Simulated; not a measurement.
**Computed properties of ScPtN$_{2}$**

ScPtN2:
```
CELL_PARAMETERS angstrom
      1.59501     0.92088     5.98617
     -1.59501     0.92088     5.98617
      0.00000    -1.84176     5.98617
ATOMIC_POSITIONS crystal
  Sc 0.50000 0.50000 0.50000
  Pt 0.00000 0.00000 0.00000
  N  0.89577 0.89577 0.89577
  N  0.10423 0.10423 0.10423
```

Space group R-3m (No. 166); conventional cell a = b = 3.190 Å, c = 17.959 Å, α = β = 90.00°, γ = 120.00°.

Method: the unnamed program at the PBEsol level (PAW). Geometry: relaxed at this level of theory. Other levels are named where they apply.

**Cell and energy**

Volume per atom: 13.19 Å³
Density: 8.44 g/cm³
Formation energy from the elements (no fitted shifts): -0.29 eV/atom

**Electronic structure**

- Electronic character: metallic (no gap)
- Density of states at the Fermi level: 1.1 states/eV per atom (mean over ±0.08 eV)

**Mechanics**

- Bulk modulus (Birch–Murnaghan fit): 118 GPa
- Pressure derivative B′: 5.0

**Phonons**

- Highest zone-centre frequency = 24.03 THz
- Zone-centre stability = no imaginary mode at Γ

The start of the workflow was typed in or built on a structure type; neither database checked (COD, Materials Project) lists it. Whether it is the stable phase at ambient conditions was not checked. The PBEsol relaxation kept the symmetry of its start. No spin polarisation was allowed. With an odd number of electrons in the cell and no spin polarisation, the count alone makes it a metal. As this level gives no gap, phonon frequencies hold no LO–TO term and depend on the k-mesh and smearing (Fermi–Dirac, 0.1 eV here). The references are the lowest solids computed at this level, not always the standard phases (solids in place of the gases). Scalar-relativistic: spin–orbit coupling is off unless named, which matters more the heavier the elements.

Potentials: the later of the program's two PAW sets.
